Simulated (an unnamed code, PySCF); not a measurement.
A molecule has these computed properties:

| Quantity | Result |
|---|---|
| highest occupied level (r2SCAN/def2-TZVPD, PySCF; gas phase, geometry B3LYP-D3(BJ)/def2-TZVP) | -7.63 eV |
| orbital gap (r2SCAN/def2-TZVPD, PySCF; gas phase, geometry B3LYP-D3(BJ)/def2-TZVP) | 5.55 eV |
| dipole moment (r2SCAN/def2-TZVPD, PySCF; gas phase, geometry B3LYP-D3(BJ)/def2-TZVP) | 1.27 D |
| mean static polarisability (B3LYP/def2-TZVPD, PySCF; gas phase, geometry B3LYP-D3(BJ)/def2-TZVP) | 43.0 bohr³ |
| dipole moment (B3LYP/def2-TZVPD, PySCF; gas phase, geometry B3LYP-D3(BJ)/def2-TZVP) | 1.33 D |
| atomisation energy (CCSD(T)/CBS(cc-pV(Q+d)Z,cc-pV(5+d)Z) + [CCSDT(Q) - CCSD(T)]/cc-pV(T+d)Z + [CCSDTQ - CCSDT(Q)]/cc-pV(D+d)Z + core + X2C, the unnamed code; electronic, to ground-state atoms. No spin-orbit coupling) | 247.8 kcal/mol |
| orbital gap (B3LYP/def2-TZVPD, PySCF; gas phase, geometry B3LYP-D3(BJ)/def2-TZVP) | 6.50 eV |
| mean static polarisability (r2SCAN/def2-TZVPD, PySCF; gas phase, geometry B3LYP-D3(BJ)/def2-TZVP) | 42.8 bohr³ |
| highest occupied level (B3LYP/def2-TZVPD, PySCF; gas phase, geometry B3LYP-D3(BJ)/def2-TZVP) | -8.40 eV |

Question: Which substance is it?
(A) CH3AlF2 (SMILES [CH3][Al]([F])[F])
(B) ClHg+ (SMILES [Cl][Hg+])
(C) ClFPb (SMILES [F][Pb][Cl])
(D) H2AlCl (SMILES [AlH2][Cl])

Answer: D, H2AlCl (SMILES [AlH2][Cl]). The others differ: ClFPb (SMILES [F][Pb][Cl]) has dipole moment 4.79 D (B3LYP/def2-TZVPD, PySCF; gas phase, geometry r2SCAN-D4/def2-TZVP) and orbital gap 4.98 eV (B3LYP/def2-TZVPD, PySCF; gas phase, geometry r2SCAN-D4/def2-TZVP); CH3AlF2 (SMILES [CH3][Al]([F])[F]) has dipole moment 2.35 D (r2SCAN/def2-TZVPD, PySCF; gas phase, geometry B3LYP-D3(BJ)/def2-SVP) and orbital gap 7.12 eV (r2SCAN/def2-TZVPD, PySCF; gas phase, geometry B3LYP-D3(BJ)/def2-SVP); ClHg+ (SMILES [Cl][Hg+]) has orbital gap 3.01 eV (B3LYP/def2-TZVPD, PySCF; gas phase, geometry B3LYP-D3(BJ)/def2-TZVPD) and highest occupied level -14.92 eV (B3LYP/def2-TZVPD, PySCF; gas phase, geometry B3LYP-D3(BJ)/def2-TZVPD).

The unnamed code is a program for electronic structure.
